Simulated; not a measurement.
## Tl2S3: balancing the decomposition

All numbers below come from an electronic-structure code, DFT PBE, scalar-relativistic, plane waves, PAW. Settings: cutoff 420 eV, Γ-centred meshes spaced at most about 0.3 Å⁻¹, and about 0.25 Å⁻¹ or finer for metals (2π included), Gaussian smearing. No spin polarisation.

The zero of energy is the elements' standard structures at the same level; no fitted shifts are applied.

All energies are static (0 K, no zero-point motion). No dispersion correction is applied, so the spacing and binding between layers, chains or molecules are poorly described (Tl2S R3). Spin–orbit coupling, which can matter for Tl, is left out. The reference form of S is held partly by dispersion forces, which this level lacks.

A trial structure of Tl2S3 (reached from: random cell; relaxed: space group P4/mmm (No. 123), a = 5.452 Å, c = 4.672 Å) has a formation energy of 0.156 eV/atom. It holds S–S pairs (shortest 1.94 Å). At its composition the lowest mixture among the elements and 4 reference phases computed alike (others may be missing) consists of these:

```json
{"phase": "S (solid)", "source": "element", "ΔE_f (eV/atom)": "-0.001"}
{"phase": "Tl2S (R3)", "source": "Materials Project", "ΔE_f (eV/atom)": "-0.353"}
```

The lowest database cell of S (-0.001) lies slightly below the reference, hence the non-zero entry.

**Question.** Write the balanced decomposition and find its energy per atom, per formula unit and per mole of formula units.

**Answer.** Balancing Tl and S gives Tl2S3 → 2 S + Tl2S. The left side holds 5 atoms, and the products take 2/5 (S) and 3/5 (Tl2S) of them. The mixture therefore lies at 2/5 × (-0.001) + 3/5 × (-0.353) = -0.212 eV/atom. The reaction energy is -0.212 − (0.156) = -0.368 eV/atom. Times 5 atoms that is -1.840 eV per Tl2S3, and times 96.485 it is -178 kJ per mole of Tl2S3. Decomposition is downhill, so the trial structure is unstable against this mixture.
